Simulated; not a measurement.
**Structures of BaSn3Pd: which is lowest?**

Plane-wave DFT with scalar-relativistic PAW potentials, cutoff 420 eV, Γ-centred meshes chosen by cell and gap, Gaussian smearing with energies taken to zero width. Every cell was relaxed (cell and atoms) in a run of its own, within the symmetry of its start. Functional: PBE.

Relaxed structures (starts from databases or built by putting these elements on another compound's sites):
A. Pm-3m, 5 atoms in the computed cell, a = 5.371 Å; sites (symmetry × multiplicity) Ba m-3m × 1, Sn 4/mm.m × 3, Pd m-3m × 1; start: built
B. Cm, 5 atoms in the computed cell, a = 7.042 Å, b = 7.011 Å, c = 5.810 Å, β = 90.1°; sites (symmetry × multiplicity) Ba m × 2, Sn 1 × 4 + m × 2, Pd m × 2; start: built

Task: Rank them by energy. Could pressure change the order?

Result:
| structure | group | E − E(lowest) (meV/atom) | V (Å³/atom) | gap on mesh (eV) |
| --- | --- | --- | --- | --- |
| B | Cm | 0.0 | 28.68 | 0.00 |
| A | Pm-3m | 226 | 30.99 | 0.00 |

B is lowest, 226 meV/atom under A. The lowest is also the densest of these, so pressure wouldn't bring one of the others in at first order. Other structures may lie lower than all of these, and vibrations aren't counted.

Spin-orbit coupling is left out, which matters for the bands of heavy elements.

Timing: of two timed runs behind this (PBE cell relaxation; inputs of 5 atoms), the shorter took 53 s of wall time and the longer 9.3 min, on one thread of Arm Neoverse V2. Launch command: `dft run input.yaml --threads 1 --pin off --max-ram 2560MiB --backend cpu --events-out ev --progress --plain --runs-dir out`. The hosts were shared, and the program was a development build.
